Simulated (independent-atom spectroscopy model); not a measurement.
# BaSrSi₄N₄O₄: electron backscattering and penetration

Material: BaSrSi₄N₄O₄, density 3.881 g/cm³ (from a DFT-relaxed cell). Monte Carlo simulation with 6000 electron tracks, free-atom Dirac elastic cross sections and the Joy-Luo stopping power; no straggling, secondaries or channelling.

Beam tilt 30° from the normal.

```tsv
beam (keV)	backscatter coefficient	mean exit energy / beam energy	depth holding 99 % of tracks (nm)	median deposition depth (nm)	radius holding 90 % of exits (nm)
10	0.30	0.68	710	220	420
20	0.31	0.70	2300	710	1400
30	0.31	0.69	4500	1400	2800
```

Run: 1.5 s of CPU time on 1 thread of Intel(R) Xeon(R) Processor @ 2.60GHz (shared host), peak memory 0.87 GiB.
